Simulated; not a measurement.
According to the unnamed program at the r²SCAN+D4 level (PAW), C in the trigonal phase (R-3m; C on 18f, C on 18f) relaxes to a = 6.845 Å, c = 10.054 Å. C on 18f has 3 nearest neighbours from 1.40 Å (trigonal planar).

Electronic character: no gap, with almost no states at the Fermi level (zero-gap or semimetallic).

The bulk modulus is 23.9 GPa.

The start of the workflow was typed in or built on a structure type; the Crystallography Open Database files this formula in space group No. 166, but the cells were not matched. It is not the phase usual at ambient conditions (space group No. 194, 227). Symmetry was held in the r²SCAN+D4 relaxation; its stability against distortions is not shown here.

Potentials: the later of the program's two PAW sets.
